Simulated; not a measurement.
**CaBr4 and its competing phases**

Computed with DFT PBE, scalar-relativistic, plane waves, PAW. Settings: cutoff 420 eV, Γ-centred meshes spaced at most about 0.3 Å⁻¹, and about 0.25 Å⁻¹ or finer for metals (2π included), Gaussian smearing. No spin polarisation.

Energies over the elements count from the elements' standard structures at the same level, with no fitted energy shifts. The references include crystalline Br.

Temperature and zero-point effects are left out. No dispersion correction is applied, so the spacing and binding between layers, chains or molecules are poorly described (CaBr4 P4/mmm). A magnetic state wasn't ruled out in cells without spin, among them CaBr4 P4/mmm. The reference form of Br is held partly by dispersion forces, which this level lacks.

The competitors are the elements and 1 reference phase of this chemical system (from databases or known types: CaBr2), relaxed at the same level; other known phases may be missing.

The candidate was reached from: ordered vacancies on the cation sites of fluorite.

```
Ca Br
1.0
     4.63532    0.00000    0.00000
     0.00000    4.63532    0.00000
     0.00000    0.00000    8.51670
Ca Br
1 4
Direct
  0.00000 0.00000 0.00000
  0.50000 0.00000 0.22619
  0.00000 0.50000 0.77381
  0.50000 0.00000 0.77381
  0.00000 0.50000 0.22619
```

Q: Into what would it decompose?

A: Its formation energy is -0.969 eV/atom. The lowest competing mixture at this composition is this:

```tsv
phase	space group	source	share of atoms	ΔE_f (eV/atom)
Br	-	element	0.4000	0.000
CaBr2	Pnnm (No. 58)	COD	0.6000	-2.049
```

The mixture lies at -1.229 eV/atom, and the candidate lies 0.26 eV/atom above it. The candidate matches no cell in the subsets of the Crystallography Open Database and the Materials Project at hand. A phase this far over the hull is unlikely to be made.
